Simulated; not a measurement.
A starting guess for ZrPbO3:

```
CELL_PARAMETERS angstrom
      2.86166     1.65218     5.03828
     -2.86166     1.65218     5.03828
      0.00000    -3.30436     5.03828
ATOMIC_POSITIONS crystal
  Pb 0.28750 0.28750 0.28750
  Pb 0.78750 0.78750 0.78750
  Zr 0.01280 0.01280 0.01280
  Zr 0.51280 0.51280 0.51280
  O  0.36263 0.74643 0.14093
  O  0.14093 0.36263 0.74643
  O  0.74643 0.14093 0.36263
  O  0.24643 0.86263 0.64093
  O  0.64093 0.24643 0.86263
  O  0.86263 0.64093 0.24643
```

### Question
What pressure and largest force component does DFT-r²SCAN with PAW potentials find here?

### Answer
3.1 GPa and 1.91 eV/Å.

### Question
Cell and atoms are relaxed under the start's symmetry. What changes?

### Answer
The volume grows by 1.9 % and the energy changes by -179 meV/atom; space group R3c. Structure at the end of this first relaxation, on a coarse k-mesh:
```
CELL_PARAMETERS angstrom
      2.94162     1.69835     4.85993
     -2.94162     1.69835     4.85993
      0.00000    -3.39669     4.85993
ATOMIC_POSITIONS crystal
  Pb 0.28919 0.28919 0.28919
  Pb 0.78919 0.78919 0.78919
  Zr 0.01541 0.01541 0.01541
  Zr 0.51541 0.51541 0.51541
  O  0.29282 0.73224 0.22063
  O  0.22063 0.29282 0.73224
  O  0.73224 0.22063 0.29282
  O  0.23224 0.79282 0.72063
  O  0.72063 0.23224 0.79282
  O  0.79282 0.72063 0.23224
```

The start of the workflow was typed in or built on a structure type; neither database checked (COD, Materials Project) lists it. COD files the formula under space group No. 38, 55. Its standing as an ambient phase is unchecked. Symmetry was held in the r²SCAN relaxation; whether a distortion lowers the energy is not shown. The run is not spin-polarised. Scalar-relativistic: spin–orbit coupling is off unless named, which matters more the heavier the elements.

Potentials: the earlier of the program's two PAW sets. The files were generated under PBE; for other functionals the program regenerates the frozen cores, and for LDA and PBEsol the local potential too.
